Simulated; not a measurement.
# ScBr₃: settings compared

The command:

```bash
dft run input.yaml --threads 1 --pin off --max-ram 2560MiB --backend cpu --events-out ev --progress --plain --runs-dir out
```

Input:

```yaml
crystal:
  lattice:
    - [3.312951, 5.738192, 0.0]
    - [-3.312951, 5.738192, 0.0]
    - [0.0, -3.825461, 6.151242]
  atoms:
    - { symbol: Br, position: [0.082, 0.4153, 0.246] }
    - { symbol: Br, position: [0.7487, 0.082, 0.246] }
    - { symbol: Br, position: [0.4153, 0.7487, 0.246] }
    - { symbol: Br, position: [0.918, 0.5847, 0.754] }
    - { symbol: Br, position: [0.2513, 0.918, 0.754] }
    - { symbol: Br, position: [0.5847, 0.2513, 0.754] }
    - { symbol: Sc, position: [0.3333, 0.3333, 0.9999] }
    - { symbol: Sc, position: [0.6667, 0.6667, 0.0001] }
  symmetry: { tolerance: 0.0003 }
kpoints:
  mp_grid: { grid: [4, 4, 4], shift: [0, 0, 0] }
magnetization:
  spin_polarized: false
scf:
  occupations: { method: fermi_dirac }
hamiltonian:
  pseudopotentials: { kind: paw }
  xc: r2scan
basis:
  ecutwfc: 500
output:
  forces: true
  stress: true
  eigenvalues: true
relax:
  max_steps: 40
  cell: {}
```

Origin of the cell: a known structure type with other elements, at an estimated volume, so it need not be a known compound.

The smearing width isn't typed, so it takes its default of 0.1 eV.

Output of this run (shortened):

```
Warning: crystal.lattice misses the space group found at crystal.symmetry.tolerance 3.0e-4 in a digit that the deck types, which is why this is a warning: making the lattice exact moves one o […]
Pseudopotentials: kind: paw
Pseudopotential: Br, paw, valence charge 7, recommended cutoff 500 eV (meta_gga), Br.paw
Pseudopotential: Sc, paw, valence charge 11, recommended cutoff 500 eV (meta_gga), Sc.paw
Functional definition: r2SCAN
  exchange = r2scan_x(k0 = k0, k1 = k1, a1 = a1)
  correlation = r2scan_c
Crystal: 8 atoms, lattice volume = 233.875 Å³
Basis set: ecut = 500 eV, 5945 PW (Γ), exchange–correlation on 200×200×216 points (64 copies of the dense FFT grid, shifted against one another)
Bands: 40, of which v1, the nominal top of the filled ones, is band 32 counted from 1 (31 counted from 0)
Symmetry: 6 space group operations
[… 8 lines left out …]
Initial density: superposition of atomic densities (neutral atoms: chi_scale 0, normalization atom), corrected by the library's trained network
Functional: x = r2scan, c = r2scan; τ floored in thin density (d = 2e-4 eV/Å³)
SCF iter   1: F=—  HF=-21053.944039 eV  Δρ=8.36e-3  dr2=3.77e-1  dr2_τ=3.33e-2
SCF iter   2: F=—  HF=-21053.931503 eV  Δρ=1.71e-3  dr2=7.55e-3  dr2_τ=4.43e-3
SCF iter   3: F=—  HF=-21053.934466 eV  Δρ=9.67e-4  dr2=1.61e-3  dr2_τ=1.75e-4
SCF iter   4: F=—  HF=-21053.935052 eV  Δρ=9.65e-5  dr2=4.46e-5  dr2_τ=1.15e-6
SCF iter   5: F=—  HF=-21053.934957 eV  Δρ=2.37e-5  dr2=1.70e-6  dr2_τ=1.22e-7
SCF iter   6: F=—  HF=-21053.934958 eV  Δρ=5.36e-6  dr2=1.08e-7  dr2_τ=2.42e-9
SCF iter   7: F=-21053.934958 eV  HF=-21053.934958 eV  Δρ=8.94e-7  dr2=2.86e-9  dr2_τ=1.71e-10
relax step   1: F+E_penalty+E_count = -21053.934958 eV  Δ(F+E_penalty+E_count) = +0.000e0 eV  max|allowed force component| = 3.652e-1 eV/Å  Δτ_max = 0.0000 Å  P = -0.388 GPa  Ω = 233.875 Å³ […]
relax step   2: F+E_penalty+E_count = -21054.067907 eV  Δ(F+E_penalty+E_count) = -1.329e-1 eV  max|allowed force component| = 2.410e-1 eV/Å  Δτ_max = 0.1949 Å  P = +1.160 GPa  Ω = 249.939 Å³ […]
relax step   3: F+E_penalty+E_count = -21054.103760 eV  Δ(F+E_penalty+E_count) = -3.585e-2 eV  max|allowed force component| = 2.118e-2 eV/Å  Δτ_max = 0.0326 Å  P = +0.227 GPa  Ω = 250.745 Å³ […]
relax step   4: F+E_penalty+E_count = -21054.106441 eV  Δ(F+E_penalty+E_count) = -2.681e-3 eV  max|allowed force component| = 8.634e-3 eV/Å  Δτ_max = 0.0166 Å  P = +0.008 GPa  Ω = 253.588 Å³ […]
relax step   5: F+E_penalty+E_count = -21054.106922 eV  Δ(F+E_penalty+E_count) = -4.804e-4 eV  max|allowed force component| = 2.448e-3 eV/Å  Δτ_max = 0.0076 Å  P = +0.034 GPa  Ω = 254.876 Å³ […]
relax step   6: F+E_penalty+E_count = -21054.111298 eV  Δ(F+E_penalty+E_count) = -4.376e-3 eV  max|allowed force component| = 2.443e-3 eV/Å  Δτ_max = 0.0000 Å  P = +0.040 GPa  Ω = 254.876 Å³  stress off target by 4.64e-2 GPa […]
SCF 6 converged in 6 iterations: F = -21054.111298 eV  dr2 = 1.97e-11
basis re-selected at this cell: Δ(F+E_penalty+E_count) = -4.376e-3 eV, ΔP = +0.006 GPa vs the last step (what re-selecting the basis moved, of the pressure what is left beyond the Pulay corre […]
SCF converged after 6 iterations
Free energy (F): -21054.111298 eV
Harris-Foulkes:  -21054.111298 eV  (|F-HF|=3.64e-12)
Internal energy: -21054.111297 eV  (E = F + TS)
E sigma→0 (E₀):  -21054.111297 eV
Entropy (-TS):   -0.000000 eV (-0.000 meV/atom)
Fermi energy:    3.377782 eV
--- Per-component energies (eV) ---
  E_band       = -649.808432
  E_kinetic    = 1325.229086
  E_local      = -4247.550013  (includes V_loc(G=0)·N_el)
  E_nonlocal   = 576.950386
  E_hartree    = 1459.688964
  E_xc         = -1708.061679
  E_vxc        = -974.369850  (∫ρ·V_xc dr)
  E_paw        = -15546.814173  (= ΣΔE_a)
  E_vpaw       = -302.939579  (= ΣTr[D̂ρ^β])
  E_aug_tail   = 0.000008  (compensation charges beyond the density's cutoff)
  E_vtau       = 53.493616  (kinetic-family band-sum trace: ∫τ·v_τ [+ j·A + Jᵃ·Aᵃ] dr)
  E_ewald      = -2912.127731
  E_core_change = -1.426146  (= ΣΔE_core)
  E_smearing   = -0.000000  (= −TS)
  Σ components = -21054.111298   (vs F -21054.111298, Δ=0.00e0)
--- Forces (eV/Å), atoms counted from 1 ---
  atom   1  Br     0.000083    -0.001092     0.000805
  atom   2  Br     0.000904     0.000618     0.000805
  atom   3  Br    -0.000988     0.000474     0.000805
  atom   4  Br    -0.000083     0.001092    -0.000805
  atom   5  Br    -0.000904    -0.000618    -0.000805
  atom   6  Br     0.000988    -0.000474    -0.000805
  atom   7  Sc     0.000000     0.000000     0.002443
  atom   8  Sc    -0.000000    -0.000000    -0.002443
  max |Σ_I F_I| component: 1.30e-18 eV/Å
--- Stress (GPa, compression-positive) ---
        0.046383       0.000000      -0.000000
       -0.000000       0.046383      -0.000000
        0.000000      -0.000000       0.027335
  P = ⅓ Tr σ = 0.0400 GPa (0.400 kbar)
--- Relaxed structure (5 steps of the walk, 5 accepted, 1 SCFs on fresh bases) ---
  F+E_penalty+E_count = -21054.111298 eV   max|allowed force component| = 2.443e-3 eV/Å   (the final SCF, on the basis selected at the relaxed cell)
  cell:  # Å, volume = 254.8759 Å³
    - [3.366575, 5.831080, -1.579e-7]
    - [-3.366575, 5.831080, -1.579e-7]
    - [-1.855e-19, -3.887386, 6.491745]
  atoms:
    - { symbol: Br, position: [0.078082, 0.434658, 0.235015] }
    - { symbol: Br, position: [0.722275, 0.078082, 0.235015] }
    - { symbol: Br, position: [0.434658, 0.722275, 0.235015] }
    - { symbol: Br, position: [0.921918, 0.565342, 0.764985] }
    - { symbol: Br, position: [0.277725, 0.921918, 0.764985] }
    - { symbol: Br, position: [0.565342, 0.277725, 0.764985] }
    - { symbol: Sc, position: [0.333395, 0.333395, 1.000184] }
    - { symbol: Sc, position: [0.666605, 0.666605, -0.000184] }
```

The same input was run again with these changes:

1. `hamiltonian.pseudopotentials` { kind: paw } → { kind: nc, accuracy: standard }
2. `scf.n_extra_bands` default → 32; `scf.mixing.preconditioner` default → kerker_dos; `basis.ecutwfc` 500 → "600 eV"
3. `kpoints.mp_grid.shift` [0, 0, 0] → [0.5, 0.5, 0.5]; `scf.eigensolver.kind` default → davidson
4. `hamiltonian.xc` r2scan → lda; `scf.initial_density.chi_scale` default → 0.0

| run | end | SCF iterations | volume (Å³/atom) | max force component (eV/Å) | moment (μB) | ΔE(σ→0) (meV/atom) |
| --- | --- | --- | --- | --- | --- | --- |
| base | converged | 37 | 31.86 | 0.002 | – | 0 |
| 1 | converged | 126 | 31.86 | 0.000 | – | – |
| 2 | converged | 38 | 31.88 | 0.002 | – | -1.29 |
| 3 | converged | 49 | 31.93 | 0.001 | – | -0.02 |
| 4 | converged | 37 | 27.69 | 0.003 | – | – |

Energies are compared only where functional, datasets, charge and starting cell are the same.

Caveats of the base run: the relaxation held the start's symmetry, so the end may be a saddle point.

Run 1: the cutoff lies below the datasets' advice; the norm-conserving files were made for PBE, not for this functional.
Run 3: the k mesh keeps only part of the crystal's symmetry.

Time of the base run: 3.2 min on 1 thread of AMD EPYC 7R43 64-Core Processor (Zen 3), with other jobs on the host, peak memory 1.2 GiB, from the program's own first density.
